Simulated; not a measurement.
YF3:
```xyz
16
Lattice="6.3308 0.0000 0.0000 0.0000 6.8394 0.0000 0.0000 0.0000 4.3692" Properties=species:S:1:pos:R:3 pbc="T T T"
Y      3.9940     5.1295     4.1012
Y      2.3367     1.7098     0.2680
Y      5.5021     1.7098     1.9166
Y      0.8286     5.1295     2.4526
F      1.0450     2.9878     1.6515
F      5.2858     3.8516     2.7177
F      2.1204     3.8516     3.8361
F      4.2104     2.9878     0.5331
F      4.2104     0.4319     0.5331
F      2.1204     6.4075     3.8361
F      5.2858     6.4075     2.7177
F      1.0450     0.4319     1.6515
F      3.3118     1.7098     2.5756
F      3.0190     5.1295     1.7936
F      6.1843     5.1295     0.3910
F      0.1464     1.7098     3.9782
```

x, y and z are the axes in which the lattice vectors are written.

### Question
Give the high-frequency dielectric tensor and the Born effective charge tensors of the independent atoms from DFPT, PBEsol in a plane-wave PAW code.

### Answer

ε∞:
```
2.82  0.00  0.00
0.00  2.74  0.00
0.00  0.00  2.68
```
Z* of atom 1 (Y), rows: field, columns: displacement, in e:
```
 3.98   0.00  -0.27
 0.00   3.85   0.00
-0.13   0.00   3.64
```
Z* of atom 5 (F), rows: field, columns: displacement, in e:
```
-1.27  -0.02   0.25
-0.02  -1.56  -0.33
 0.28  -0.33  -1.01
```
Z* of atom 13 (F), rows: field, columns: displacement, in e:
```
-1.45   0.00   0.26
 0.00  -0.73   0.00
 0.28   0.00  -1.62
```

Space group Pnma. The first step of the workflow began from a Materials Project structure, measured or hypothetical; the Crystallography Open Database files this formula in space group No. 62, but the cells were not matched. Whether it is the stable phase at ambient conditions was not checked. The cell was relaxed with PBEsol under the symmetry of its start; of distortions, only those at the zone centre were tested. No spin polarisation was allowed. Scalar-relativistic: spin–orbit coupling is off unless named, which matters more the heavier the elements.

Potentials: the later of the program's two PAW sets.
